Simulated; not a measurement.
An input:

Input:
```yaml
crystal:
  lattice:
    - [2.9500000255, 0.0, 0.0]
    - [-1.4750000127, 2.5547749632, 0.0]
    - [0.0, 0.0, 4.6846]
  atoms:
    - { symbol: Ti, position: [0.3333333333, 0.6666666667, 0.75] }
    - { symbol: Ti, position: [0.6666666667, 0.3333333333, 0.25] }
kpoints:
  mp_grid: { grid: [13, 13, 7] }
hamiltonian:
  xc: r2scan
  pseudopotentials: { kind: paw }
scf:
  occupations: { method: gaussian, width: 0.1 }
relax:
  f_tol: 0.02
  max_steps: 150
  cell: {}
output: { eigenvalues: true }
```

Question: How many symmetry operations and irreducible k-points will the run report?

Answer: 24 operations, 84 of 1183 k-points.

Question: With a cutoff of 500 eV, how many plane waves at Γ?

Answer: 929.

It took very roughly 28 core-seconds on shared server cores.

Space group P6_3/mmc (hcp (Mg type)). The cell was relaxed with r²SCAN under the symmetry of its start. No spin polarisation was allowed.

Potentials: the later of the program's two PAW sets.

The program is a plane-wave DFT code.
